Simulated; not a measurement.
YF5: balancing the decomposition

The calculation used an electronic-structure code, DFT PBE, scalar-relativistic, plane waves, PAW. All cells share a 420 eV cutoff and Γ-centred k meshes spaced at most about 0.3 Å⁻¹ (about 0.25 or finer for metals, 2π included). Spin is collinear in cells that carry moments; the others ran without spin or lost their moments.

Energies over the elements count from the elements' standard structures at the same level (F₂ as a molecule), with no fitted energy shifts.

These are static total energies at zero pressure. Another magnetic order may lie lower.

A trial structure of YF5 (reached from: random cell; relaxed: space group P6/mmm (No. 191), a = 4.262 Å, c = 4.479 Å) has a formation energy of -2.306 eV/atom. At its composition the lowest mixture among the elements and 1 reference phase computed alike (others may be missing) consists of these:

```csv
phase,source,ΔE_f (eV/atom)
F2 (gas),element,0.000
YF3 (Pnma),COD,-4.114
```

Question: Write the balanced decomposition and find its energy per atom, per formula unit and per mole of formula units.

Answer: Balancing Y and F gives YF5 → F2 + YF3. The left side holds 6 atoms, and the products take 2/6 (F2) and 4/6 (YF3) of them. The mixture therefore lies at 2/6 × (0.000) + 4/6 × (-4.114) = -2.743 eV/atom. The reaction energy is -2.743 − (-2.306) = -0.437 eV/atom. Times 6 atoms that is -2.622 eV per YF5, and times 96.485 it is -253 kJ per mole of YF5. Decomposition is downhill, so the trial structure is unstable against this mixture. Entropy of the gas would favour the products further at finite temperature.
